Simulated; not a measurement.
A starting guess for BaTiS₃:

```yaml
crystal:
  lattice:
    - [11.91720, 0.00000, 0.00000]
    - [-5.95860, 10.32060, 0.00000]
    - [0.00000, 0.00000, 5.90900]
  atoms:
    - { symbol: Ba, position: [0.67012, 0.00000, 0.28616] }
    - { symbol: Ba, position: [0.67012, 0.67012, 0.78616] }
    - { symbol: Ba, position: [0.00000, 0.67012, 0.28616] }
    - { symbol: Ba, position: [0.32988, 0.00000, 0.78616] }
    - { symbol: Ba, position: [0.32988, 0.32988, 0.28616] }
    - { symbol: Ba, position: [0.00000, 0.32988, 0.78616] }
    - { symbol: Ti, position: [0.33333, 0.66667, 0.58657], spin: 1.0 }
    - { symbol: Ti, position: [0.66667, 0.33333, 0.08657], spin: 1.0 }
    - { symbol: Ti, position: [0.66667, 0.33333, 0.58657], spin: 1.0 }
    - { symbol: Ti, position: [0.33333, 0.66667, 0.08657], spin: 1.0 }
    - { symbol: Ti, position: [0.00000, 0.00000, 0.99427], spin: 1.0 }
    - { symbol: Ti, position: [0.00000, 0.00000, 0.49427], spin: 1.0 }
    - { symbol: S, position: [0.00000, 0.83717, 0.74312] }
    - { symbol: S, position: [0.16283, 0.00000, 0.24312] }
    - { symbol: S, position: [0.16283, 0.16283, 0.74312] }
    - { symbol: S, position: [0.00000, 0.16283, 0.24312] }
    - { symbol: S, position: [0.83717, 0.00000, 0.74312] }
    - { symbol: S, position: [0.83717, 0.83717, 0.24312] }
    - { symbol: S, position: [0.17120, 0.66710, 0.83713] }
    - { symbol: S, position: [0.50410, 0.17120, 0.33713] }
    - { symbol: S, position: [0.33290, 0.50410, 0.83713] }
    - { symbol: S, position: [0.82880, 0.33290, 0.33713] }
    - { symbol: S, position: [0.49590, 0.82880, 0.83713] }
    - { symbol: S, position: [0.66710, 0.49590, 0.33713] }
    - { symbol: S, position: [0.66710, 0.17120, 0.83713] }
    - { symbol: S, position: [0.17120, 0.50410, 0.33713] }
    - { symbol: S, position: [0.50410, 0.33290, 0.83713] }
    - { symbol: S, position: [0.33290, 0.82880, 0.33713] }
    - { symbol: S, position: [0.82880, 0.49590, 0.83713] }
    - { symbol: S, position: [0.49590, 0.66710, 0.33713] }
```

Question: What pressure and largest force component does the unnamed program at the r²SCAN level (PAW) find here?

Answer: -1.4 GPa and 0.15 eV/Å.

Question: Cell and atoms are relaxed under the start's symmetry. What changes?

Answer: The volume shrinks by 2.6 % and the energy changes by -15 meV/atom; space group P6_3cm. Structure at the end of this first relaxation, on a coarse k-mesh:
```yaml
crystal:
  lattice:
    - [11.75492, 0.00000, 0.00000]
    - [-5.87746, 10.18006, 0.00000]
    - [0.00000, 0.00000, 5.91713]
  atoms:
    - { symbol: Ba, position: [0.66459, 0.00000, 0.29305] }
    - { symbol: Ba, position: [0.66459, 0.66459, 0.79305] }
    - { symbol: Ba, position: [0.00000, 0.66459, 0.29305] }
    - { symbol: Ba, position: [0.33541, 0.00000, 0.79305] }
    - { symbol: Ba, position: [0.33541, 0.33541, 0.29305] }
    - { symbol: Ba, position: [0.00000, 0.33541, 0.79305] }
    - { symbol: Ti, position: [0.33333, 0.66667, 0.62992] }
    - { symbol: Ti, position: [0.66667, 0.33333, 0.12992] }
    - { symbol: Ti, position: [0.66667, 0.33333, 0.62992] }
    - { symbol: Ti, position: [0.33333, 0.66667, 0.12992] }
    - { symbol: Ti, position: [0.00000, 0.00000, 0.92937] }
    - { symbol: Ti, position: [0.00000, 0.00000, 0.42937] }
    - { symbol: S, position: [0.00000, 0.83545, 0.71150] }
    - { symbol: S, position: [0.16455, 0.00000, 0.21150] }
    - { symbol: S, position: [0.16455, 0.16455, 0.71150] }
    - { symbol: S, position: [0.00000, 0.16455, 0.21150] }
    - { symbol: S, position: [0.83545, 0.00000, 0.71150] }
    - { symbol: S, position: [0.83545, 0.83545, 0.21150] }
    - { symbol: S, position: [0.16996, 0.66976, 0.84586] }
    - { symbol: S, position: [0.50020, 0.16996, 0.34586] }
    - { symbol: S, position: [0.33024, 0.50020, 0.84586] }
    - { symbol: S, position: [0.83004, 0.33024, 0.34586] }
    - { symbol: S, position: [0.49980, 0.83004, 0.84586] }
    - { symbol: S, position: [0.66976, 0.49980, 0.34586] }
    - { symbol: S, position: [0.66976, 0.16996, 0.84586] }
    - { symbol: S, position: [0.16996, 0.50020, 0.34586] }
    - { symbol: S, position: [0.50020, 0.33024, 0.84586] }
    - { symbol: S, position: [0.33024, 0.83004, 0.34586] }
    - { symbol: S, position: [0.83004, 0.49980, 0.84586] }
    - { symbol: S, position: [0.49980, 0.66976, 0.34586] }
```

The start of the workflow was typed in or built on a structure type; neither database checked (COD, Materials Project) lists it. COD files the formula under space group No. 194, so this cell is another polymorph or a model. Its standing as an ambient phase is unchecked. The cell was relaxed with r²SCAN under the symmetry of its start; its stability against distortions is not shown here. The workflow began spin-polarised and lost its moments. Spin–orbit coupling is left out wherever it is not named.

Potentials: the later of the program's two PAW sets.
